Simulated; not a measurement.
According to plane-wave PAW PBEsol, Nd in the dhcp (α-La type) structure (P6_3/mmc) relaxes to a = 3.392 Å, c = 10.917 Å. Nd on 2a has 12 nearest neighbours from 3.36 Å (cuboctahedral); Nd on 2c has 12 nearest neighbours from 3.36 Å (anticuboctahedral).

Electronic character: metallic (no gap). The magnetic state found is ferromagnetic.

The cell was relaxed with PBEsol under the symmetry of its start. Magnetic state: ferromagnetic, chosen from 3 collinear starts compared on coarse meshes (ties went to the first, and starts can fall back to one state), not a proven ground state. The volume lies over 15 % below that of the usual cell of this phase: another minimum, or an error of the functional. The 4f shell is in the valence, and the state reached may lie above the lowest one. No Hubbard U is applied. Axis ratios of metals converge slowly with the k-mesh, so a and c are less sure than the volume. Spin–orbit coupling is left out wherever it is not named.

Potentials: the later of the program's two PAW sets.
